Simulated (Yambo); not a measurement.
MgO2H2 (space group P-3m1, No. 164); a = 3.155 Å, b = 3.155 Å, c = 4.594 Å, α = 90.00°, β = 90.00°, γ = 120.00°. With the G0W0 scissor the direct gap on the mesh is 7.21 eV. Axes are Cartesian, with cell vectors (Å) (3.16, 0.00, 0.00), (-1.58, 2.73, 0.00), (0.00, 0.00, 4.59).

Task: Does this run resolve the lowest exciton, and if so, what are its energy and binding? (Yambo, PBEsol bands; 9×9×6 mesh, 6 valence and 3 conduction bands, static screening with 26 bands and a 3 Ry block, scissor 2.82 eV, Tamm-Dancoff.)

Result: No. The lowest state covers only about 4 of the 486 k points, so the mesh doesn't resolve it: its energy and its distance from the direct gap are mesh artefacts. An extended exciton needs a far denser mesh. The scissor comes from a G0W0 run whose convergence isn't established. 

Geometry relaxed with PBE+D3(BJ).
